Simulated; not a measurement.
## BiF3-type AcPb3: a workflow

Level of theory: DFT, PBEsol, scalar-relativistic, no spin polarisation; plane waves to 600 eV with PAW datasets, Γ-centred 8×8×8 mesh, 0.05 eV Gaussian smearing; PAW files: the program's generated set soft_2.

The start was a prototype's sites filled with these elements, not a measured cell.

The start:

```
Ac Pb
1.0
     0.00000    4.11881    4.11881
     4.11881    0.00000    4.11881
     4.11881    4.11881    0.00000
Ac Pb
1 3
Direct
  0.00000 0.00000 0.00000
  0.50000 0.50000 0.50000
  0.25000 0.25000 0.25000
  0.75000 0.75000 0.75000
```

The first steps of the search for zero pressure:

```tsv
run	level	k-mesh	kind	V (Å³/atom)	P (GPa)	gap on the mesh (eV)
1	PBEsol	8×8×8	fixed cell	34.94	-3.2	metal
```

(1) At which volume does PBEsol reach zero pressure?

Answer:

(1) 32.29 Å³/atom, about 7.6 % under the start.

The steps that followed:

```tsv
run	level	k-mesh	kind	V (Å³/atom)	P (GPa)	E − E(final) (meV/atom)	gap on the mesh (eV)
2	PBEsol	8×8×8	fixed cell	34.20	-2.4	15.2	metal
3	PBEsol	8×8×8	fixed cell	32.49	-0.3	0.2	metal
4	PBEsol	8×8×8	fixed cell	32.29	0.0	0.0	metal
```

The final structure (symmetry read at 0.01 Å). It takes space group Fm-3m (No. 225, cubic). The conventional cell has a = 8.024 Å, b = 8.024 Å, c = 8.024 Å, α = 90.00°, β = 90.00°, γ = 90.00°. Ac (site symmetry m-3m) is surrounded by 8 Pb at 3.47 Å. Pb (site symmetry m-3m) has 8 Pb at 3.47 Å as nearest neighbours. Pb (site symmetry -43m) has 4 Ac at 3.47 Å and 4 Pb at 3.47 Å as nearest neighbours. (Shells end 15 % past the nearest neighbour.)

At the final geometry the gap, band path included, is zero (metallic). The equation of state gives B0 = 48 GPa and B0′ = 4.5. Against the elements' standard states, run alike and uncorrected, the formation energy is -0.24 eV/atom. The runs in the table took roughly 1.4 core-minutes.

**Reading the result.**

The calculation's cell holds 63 valence electrons, an odd number. Without magnetic order each band takes two, so one stays part-filled and the crystal must be a metal.

These numbers lack spin–orbit coupling.
